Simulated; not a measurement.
## Rb2Lu3CrS6: the lowest state among those tried

System: Rb2Lu3CrS6, a small unrelaxed cell with one substitutional d or f atom; the cell holds 12 atoms. One Rb of COD entry 4030790 is replaced by Cr, with no charge compensation.

```
CELL_PARAMETERS angstrom
1.99550 1.15210 7.61267
-5.98650 3.45630 22.83801
0.00000 -2.30420 7.61267
ATOMIC_POSITIONS crystal
Lu 0.50000 0.16667 0.50000
Lu 0.50000 0.50000 0.50000
Lu 0.50000 0.83333 0.50000
S 0.23030 0.07677 0.23030
S 0.23030 0.41010 0.23030
S 0.23030 0.74343 0.23030
S 0.76970 0.25657 0.76970
S 0.76970 0.58990 0.76970
S 0.76970 0.92323 0.76970
Rb 0.00000 0.00000 0.00000
Rb 0.00000 0.33333 0.00000
Cr 0.00000 0.66667 0.00000
```

Numbers behind element symbols give the atom's place in this list.

All numbers below come from DFT, r2SCAN, PAW, plane waves, scalar-relativistic.

- Plane-wave cutoff: 500 eV
- k-point mesh: 3×1×3 (Γ-centred)
- Occupations: Gaussian smearing, 0.01 eV

Moments by site are taken inside atomic spheres; the rest lies between them.

Gaps of semilocal functionals run low against measured ones. With one magnetic atom in the cell its copies can only be parallel; orders in a larger cell may lie lower.

The mesh is coarse, so energy differences (and at times their sign) aren't converged.

Orders that need a larger cell or non-collinear spins weren't tried.

In a plain SCF nothing is tried after convergence. Ends within 0.2 meV/atom and 0.1 μB count as one state.

Question: The cell was converged 10 times from various starts and settings. Describe the lowest state found.

Answer: Spin-polarised, site moments Cr12 4.59 μB, total 5.00 μB per cell, a gap of 0.96 eV on the k-mesh.

Question: By how much does the spin-unpolarised solution lie above it?

Answer: 357 meV/atom (4.28 eV per cell); the unpolarised solution has no gap on the mesh and a pressure of -3.5 GPa against -2.3 GPa.

Launched as:
```sh
dft run input.yaml --threads 4 --pin off --max-ram 9216MiB --backend cpu --events-out ev --progress --plain --runs-dir out
```

Machine: 4 threads of Arm Neoverse V1 (shared host).

Question: Estimate the wall time and peak memory of the run “usual moment, plain SCF [Cr12 3.00 μB]” on this machine.

Answer: 39 s, 1.7 GiB (17 iterations, 4 k-points after symmetry).
